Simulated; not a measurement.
A starting guess for CdSnN₂:

```yaml
crystal:
  lattice:
    - [1.65213, 0.95386, 5.47053]
    - [-1.65213, 0.95386, 5.47053]
    - [0.00000, -1.90772, 5.47053]
  atoms:
    - { symbol: Cd, position: [0.00000, 0.00000, 0.00000] }
    - { symbol: Sn, position: [0.50000, 0.50000, 0.50000] }
    - { symbol: N, position: [0.75853, 0.75853, 0.75853] }
    - { symbol: N, position: [0.24147, 0.24147, 0.24147] }
```

Q: What pressure and largest force component does plane-wave PAW PBE find here?

A: 1.8 GPa and 0.59 eV/Å.

Q: Cell and atoms are relaxed under the start's symmetry. What changes?

A: The volume grows by 1.8 % and the energy changes by -13 meV/atom; space group R-3m. Structure at the end of this first relaxation, on a coarse k-mesh:
```yaml
crystal:
  lattice:
    - [1.64618, 0.95042, 5.60965]
    - [-1.64618, 0.95042, 5.60965]
    - [0.00000, -1.90084, 5.60965]
  atoms:
    - { symbol: Cd, position: [0.00000, 0.00000, 0.00000] }
    - { symbol: Sn, position: [0.50000, 0.50000, 0.50000] }
    - { symbol: N, position: [0.76181, 0.76181, 0.76181] }
    - { symbol: N, position: [0.23819, 0.23819, 0.23819] }
```

The start of the workflow was typed in or built on a structure type; neither database checked (COD, Materials Project) lists it. Whether it is the stable phase at ambient conditions was not checked. The cell was relaxed with PBE under the symmetry of its start; its stability against distortions is not shown here. Its formation energy is positive at this level, so the cell may be metastable or incomplete. Scalar-relativistic: spin–orbit coupling is off unless named, which matters more the heavier the elements.

Potentials: the later of the program's two PAW sets.
